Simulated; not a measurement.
# Screening candidate structures of Al2In3Sb2P

Method: DFT PBE, scalar-relativistic, plane waves, PAW. Each cell gets a short relaxation within its symmetry: 420 eV, a coarse mesh through Γ, smearing of 0.2 eV, at most 16 steps to 0.08 eV/Å and 0.8 GPa. No spin polarisation. Energies are free energies per atom, good to about 0.1 eV/atom between metallic cells, end volumes are rough, and groups of ends are read at 0.1 Å.

The candidates are structure types from databases with the species swapped, cells proposed by chemical analogy and random cells on Wyckoff sites, with guessed sizes.

| # | made from | sites | V start (Å³/atom) |
| --- | --- | --- | --- |
| 1 | random sites (Cmmm) | Al 4i; In 4f, 2b; Sb 4e; P 2c | 22.5 |
| 2 | random sites (Fmmm) | Al 8f; In 8d, 4b; Sb 8h; P 4a | 26.9 |
| 3 | random sites (P-4m2) | Al 2e; In 2g, 1b; Sb 2g; P 1a | 24.3 |
| 4 | random sites (P4mm) | Al 1b, 1b; In 2c, 1b; Sb 2c; P 1a | 28.7 |
| 5 | random sites (P3m1) | Al 1c, 1a; In 3d; Sb 1b, 1a; P 1a | 25.3 |
| 6 | random sites (P6/mmm) | Al 2e; In 3f; Sb 2d; P 1a | 23.9 |
| 7 | random sites (P6/mmm) | Al 2c; In 3f; Sb 2d; P 1b | 23.1 |
| 8 | proposed by analogy (I4/mmm) | Al 4d; In 4e, 2b; Sb 4e; P 2a | 22.4 |
| 9 | random sites (I4/mmm) | Al 4c; In 4e, 2b; Sb 4d; P 2a | 26.2 |
| 10 | proposed by analogy (P-4m2) | Al 2g; In 2g, 1d; Sb 2f; P 1a | 24.4 |
| 11 | random sites (P-1) | Al 1a, 1e; In 1f, 1c, 1h; Sb 1g, 1b; P 1d | 25.7 |
| 12 | random sites (Fmmm) | Al 8i; In 8e, 4a; Sb 8d; P 4b | 26.5 |
| 13 | In3CuAs2Se2 cell (P-4m2) | Al 2g; In 2f, 1d; Sb 2g; P 1a | 26.5 |
| 14 | proposed by analogy (P4/mmm) | Al 2h; In 2h, 1b; Sb 2g; P 1a | 22.4 |
| 15 | random sites (P-62m) | Al 2d; In 3g; Sb 2c; P 1b | 25.6 |
| 16 | random sites (I4/mmm) | Al 4e; In 2a, 4c; Sb 4d; P 2b | 27.9 |
| 17 | random sites (P-1) | Al 1f, 1g; In 1c, 1a, 1h; Sb 2i; P 1e | 25.8 |
| 18 | random sites (P-6m2) | Al 2g; In 2h, 1e; Sb 2i; P 1a | 26.3 |
| 19 | random sites (P6/mmm) | Al 2d; In 3f; Sb 2c; P 1a | 25.4 |
| 20 | random sites (P6/mmm) | Al 2c; In 1b, 2e; Sb 2d; P 1a | 27.7 |
| 21 | random sites (R-3m) | Al 6c; In 9e; Sb 6c; P 3b | 28.5 |
| 22 | TiNb3Al2C2 cell (P3m1) | Al 1b, 1b; In 1c, 1c, 1a; Sb 1a, 1c; P 1a | 22.9 |
| 23 | random sites (P4mm) | Al 2c; In 1b, 2c; Sb 2c; P 1b | 23.7 |
| 24 | random sites (Pmmm) | Al 2i; In 1c, 2q; Sb 2r; P 1a | 27.0 |
| 25 | random sites (R-3m) | Al 6c; In 9d; Sb 6c; P 3b | 25.6 |
| 26 | random sites (C2/m) | Al 4f; In 4i, 2b; Sb 4i; P 2d | 26.7 |
| 27 | random sites (P6/mmm) | Al 2c; In 3g; Sb 2e; P 1b | 23.5 |
| 28 | TiNb3Al2C2 cell (P3m1) | Al 1a, 1c; In 1c, 1c, 1a; Sb 1b, 1b; P 1a | 22.9 |
| 29 | proposed by analogy (P-3m1) | Al 2d; In 2d, 1b; Sb 2d; P 1a | 23.7 |

Q: Which candidates end lowest after the short relaxation, and how do the others rank?

A: The lowest end has space group P-4m2 (No. 115) and 30.4 Å³/atom; only candidate 10 reaches it. The lowest start before relaxing, candidate 29, ends close behind. 1 other end lies within 0.1 eV/atom of it, so the top isn't resolved yet.

```csv
#,E start (eV/atom),E end (eV/atom),end group,V end (Å³/atom),finished,same end as
10,0.49,0.00,P-4m2,30.4,yes,-
29,0.14,0.03,P-3m1,24.2,yes,-
18,0.45,0.10,P-6m2,30.8,stopped early,-
16,0.38,0.11,I4/mmm,25.2,yes,-
26,1.02,0.15,C2/m,25.7,stopped early,-
14,0.35,0.15,P4/mmm,23.5,yes,-
22,0.51,0.17,P3m1,24.6,yes,-
8,0.32,0.18,I4/mmm,26.5,yes,-
28,1.25,0.18,P3m1,24.9,yes,-
9,1.11,0.19,I4/mmm,25.4,yes,-
2,0.93,0.19,Fmmm,24.3,yes,-
12,1.88,0.21,Fmmm,25.1,stopped early,-
23,1.28,0.24,P4mm,26.6,yes,-
11,1.39,0.24,P-1,24.0,stopped early,-
3,0.54,0.34,P-4m2,28.5,yes,-
15,5.19,0.35,P-62m,35.4,yes,-
13,0.57,0.36,P-4m2,32.2,yes,-
4,1.33,0.38,P4mm,29.1,stopped early,-
17,2.04,0.47,P-1,29.5,stopped early,-
6,0.60,0.47,P6/mmm,27.5,yes,-
1,1.75,0.48,Cmmm,31.2,yes,-
25,1.56,0.59,R-3m,34.4,yes,-
20,0.95,0.61,P6/mmm,34.9,yes,-
27,0.95,0.63,P6/mmm,30.1,yes,-
5,7.89,0.66,P3m1,34.1,stopped early,-
21,2.28,0.67,R-3m,35.8,stopped early,-
24,7.15,0.67,Pmmm,51.3,yes,-
7,3.65,1.11,P6/mmm,47.1,yes,-
19,5.39,1.36,P6/mmm,62.5,yes,-
```

Energies count from the lowest end; groups are read at 0.1 Å. Cells stopped early, at the step cap or the time limit, are upper bounds. Ends are matched loosely, so a merged end can be a slightly distorted copy, and ends listed apart can be strained forms of one structure.

Spin–orbit coupling, which can matter for Sb, is left out. The runs shown took about 33 CPU minutes on Intel(R) Xeon(R) Platinum 8488C (Sapphire Rapids), a shared host. Some structure types and database cells were kept out of the candidates from the start, so a known form may be missing.
